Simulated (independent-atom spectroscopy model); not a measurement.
LiTaF₆: neutron scattering length density

Material: LiTaF₆, density 4.786 g/cm³ (from a DFT-relaxed cell). Calculated from tabulated bound coherent scattering lengths (real part) and cross sections, with absorption scaled as 1/v; nuclear scattering only.

Wavelength 4.75 Å.

| Property | Result |
| --- | --- |
| Scattering length density | 3.72 × 10⁻⁶ Å⁻² |
| Critical q | 0.0137 Å⁻¹ |
| Absorption coefficient | 2.30 cm⁻¹ |
| Incoherent coefficient | 0.00892 cm⁻¹ |
| N × coherent cross section (no crystal structure) | 0.292 cm⁻¹ |
| 1/e length, absorption and incoherent | 4.33 mm |
| X-ray scattering length density at Cu Kα (rₑNΣf₁, Henke) | 33.6 × 10⁻⁶ Å⁻² |
